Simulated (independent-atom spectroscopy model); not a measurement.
# CaSi: photoelectron survey

Material: CaSi, density 2.337 g/cm³ (from a cell in the Crystallography Open Database). Peak areas are calculated for a homogeneous solid (computed cross sections, dipole angular factors, TPP-2M paths, tabulated binding energies of the elements, no chemical shifts). The TPP-2M gap parameter is set to 0, which shortens the paths if the solid is an insulator. At this photon energy non-dipole terms are ignored and TPP-2M is extrapolated. Listed are full shells bound by more than 14 eV, with kinetic energy above 150 eV and area above 1 % of the strongest (a doublet is listed only if both partners pass the cuts on binding and kinetic energy, and then whole if its stronger partner passes 1 %); Auger lines and the 2s levels of N, O and F are left out, and shallow levels are bands in real solids.

Input settings:

```yaml
task: "xps"
elements: ["Ca", "Si"]
counts: [1, 1]
density: 2.337   # g/cm^3
photon_energy: 9251.7   # eV
source_analyser_angle: 54.7   # deg
valence_electrons: 6
tpp_gap_parameter: 0.0   # eV
```

Conditions: photon energy 9251.7 eV, 54.7° between source and analyser.

```
binding energy (eV)  assignment  relative intensity
               44.3       Ca 3s                 1.5
              149.7       Si 2s                 2.7
              346.2    Ca 2p3/2                 2.4
              349.7    Ca 2p1/2                 1.3
              438.4       Ca 2s                11.0
             1839.0       Si 1s                35.0
             4038.5       Ca 1s               100.0
```

Question: How do the shares of the listed intensity compare with the atomic fractions?

Answer: Ca: 75.5 % of the intensity, 50.0 % of the atoms; Si: 24.5 % of the intensity, 50.0 % of the atoms. Subshell cross sections and mean free paths differ from peak to peak.
